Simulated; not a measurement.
AlInZnO4:
```xyz
7
Lattice="3.2413 0.0000 0.0000 -1.6206 2.8070 0.0000 0.0000 0.0000 40.0000" Properties=species:S:1:pos:R:3 pbc="T T F"
O      0.0000     0.0000    23.5472
Al     0.0000     1.8713    16.9320
O      0.0000     1.8713    18.6707
Zn     1.6206     0.9357    23.3881
O      1.6206     0.9357    20.9700
In     0.0000     0.0000    20.0405
O      0.0000     0.0000    16.4528
```
Free-standing layer in the xy plane with vacuum along z and no interaction between images.

Relaxed with PBE. Special points in fractions of this cell's reciprocal vectors: Γ (0.000, 0.000, 0.000); M (0.500, 0.000, 0.000); K (0.333, 0.333, 0.000).

Q: List the band energies nearest the Fermi level at these points for DFT-PBE with PAW potentials.

A: In eV from the Fermi level; about four levels below and three above (degenerate sets whole), none deeper than 8.9 eV; … stands for higher levels left out; points with the same levels are listed once.

```
k                    below           above
-  -----------------------  --------------
Γ  -2.40 -2.40 -1.97 -0.64  0.21 0.21 1.17
M  -2.73 -2.59 -1.66 -0.70          2.12 …
K  -3.84 -3.29 -2.40 -0.57               …
```

Space group P3m1 (InGaZnO4 single slab-type). The layer was typed in or built on a layer type; whether it exists free-standing was not checked. The cell was relaxed with PBE under the symmetry of its start; its stability against distortions is not shown here. Spin–orbit coupling is left out wherever it is not named.

Potentials: the later of the program's two PAW sets.
